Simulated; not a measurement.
ZnF2:
```yaml
crystal:
  lattice:
    - [4.80081, 0.00000, 0.00000]
    - [0.00000, 4.80081, 0.00000]
    - [0.00000, 0.00000, 3.17521]
  atoms:
    - { symbol: Zn, position: [0.00000, 0.00000, 0.00000] }
    - { symbol: Zn, position: [0.50000, 0.50000, 0.50000] }
    - { symbol: F, position: [0.30437, 0.30437, 0.00000] }
    - { symbol: F, position: [0.19563, 0.80437, 0.50000] }
    - { symbol: F, position: [0.69563, 0.69563, 0.00000] }
    - { symbol: F, position: [0.80437, 0.19563, 0.50000] }
```

Relaxed with PBE. Special points in fractions of this cell's reciprocal vectors: Γ (0.000, 0.000, 0.000); X (0.000, 0.500, 0.000); M (0.500, 0.500, 0.000); Z (0.000, 0.000, 0.500); R (0.000, 0.500, 0.500); A (0.500, 0.500, 0.500).

### Question
List the band energies nearest the valence-band maximum at these points for DFT-PBE with PAW potentials.

### Answer
In eV from the valence-band maximum; about four levels below and three above (degenerate sets whole), none deeper than 8.9 eV; points with the same levels are listed once.

| k | below | above |
|---|---|---|
| Γ | -0.86 -0.23 -0.23 -0.01 | 3.52 9.09 9.73 9.73 |
| X | -0.55 -0.55 -0.30 -0.30 | 6.03 6.03 10.59 10.59 |
| M | -1.02 -1.02 -0.25 -0.25 | 6.86 6.86 9.22 9.22 |
| Z | -1.12 -1.12 -1.09 -1.09 | 8.11 8.11 11.80 11.80 |
| R | -1.10 -1.10 0.00 0.00 | 8.56 8.56 10.34 10.34 |
| A | -1.08 -1.08 -0.75 -0.75 | 7.95 7.95 11.52 11.52 |

Space group P4_2/mnm (rutile). The PBE relaxation kept the symmetry of its start.

Potentials: the later of the program's two PAW sets.
